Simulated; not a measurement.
LiF (rock salt, space group No. 225) at seven volumes, plane-wave PAW PBEsol, scaled uniformly. One row is withheld.

| V (Å³/atom) | P (GPa) | gap on the k-mesh (eV) |
|---|---|---|
| 7.323 | ? | ? |
| 7.564 | 5.07 | 9.63 |
| 7.805 | 2.33 | 9.33 |
| 8.047 | 0.00 | 9.05 |
| 8.288 | -2.01 | 8.79 |
| 8.530 | -3.73 | 8.55 |
| 8.771 | -5.20 | 8.32 |

### Question
Fit the shown pressures and predict the withheld one.

### Answer
P = (3/2)B₀(x^(7/2) − x^(5/2))[1 + (3/4)(B′ − 4)(x − 1)] with x = (V₀/V)^(2/3). Least squares on the six rows gives V₀ = 8.046 Å³/atom, B₀ = 72.1 GPa, B′ = 4.16. At V = 7.323, x = 1.0648 and P = 8.26 GPa. The run itself gave 8.28 GPa.

### Question
Do the same for the gap.

### Answer
A parabola in y = ln(V/V₀) gives E_g = 9.05 + (-9.0)y + (6)y² eV; at y = -0.0942 that is 9.95 eV. The run gave 9.95 eV.

Space group Fm-3m (rock salt). The cell was relaxed with PBEsol under the symmetry of its start.

Potentials: the later of the program's two PAW sets.
